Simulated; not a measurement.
# A decomposition energy, worked out: BiAs4Se

All numbers below come from an electronic-structure code, DFT PBE, scalar-relativistic, plane waves, PAW. All cells share a 420 eV cutoff and Γ-centred k meshes spaced at most about 0.3 Å⁻¹ (about 0.25 or finer for metals, 2π included). No spin polarisation.

Formation energies are uncorrected and refer to the elements' standard structures at the same level.

Temperature and zero-point effects are left out. Weakly bound directions are ill-defined at this level, which has no dispersion term (Bi2Se3 R-3m). These runs have no spin–orbit coupling, which can matter for Bi. In BiAs4Se P4/mmm an odd number of electrons in the primitive cell allows no gap without spin; a larger cell or a magnetic state could open one. The reference forms of As and Se are held partly by dispersion forces, which this level lacks.

A trial structure of BiAs4Se (reached from: Si4MoW type (P4/mmm); relaxed: space group P4/mmm (No. 123), a = 3.671 Å, c = 10.266 Å) has a formation energy of 0.323 eV/atom. At its composition the lowest mixture among the elements and 12 reference phases computed alike (others may be missing) consists of these:

```tsv
phase	source	ΔE_f (eV/atom)
Bi (solid)	element	0.000
As (solid)	element	-0.001
Bi2Se3 (R-3m)	Materials Project	-0.392
```

The lowest database cell of As (-0.001) lies slightly below the reference, hence the non-zero entry.

Task: Write the balanced decomposition and find its energy per atom, per formula unit and per mole of formula units.

Result: Balancing Bi, As and Se gives 3 BiAs4Se → Bi + 12 As + Bi2Se3. The left side holds 18 atoms, and the products take 1/18 (Bi), 12/18 (As) and 5/18 (Bi2Se3) of them. The mixture therefore lies at 1/18 × (0.000) + 12/18 × (-0.001) + 5/18 × (-0.392) = -0.110 eV/atom. The reaction energy is -0.110 − (0.323) = -0.433 eV/atom. Times 6 atoms that is -2.598 eV per BiAs4Se, and times 96.485 it is -251 kJ per mole of BiAs4Se. Decomposition is downhill, so the trial structure is unstable against this mixture.
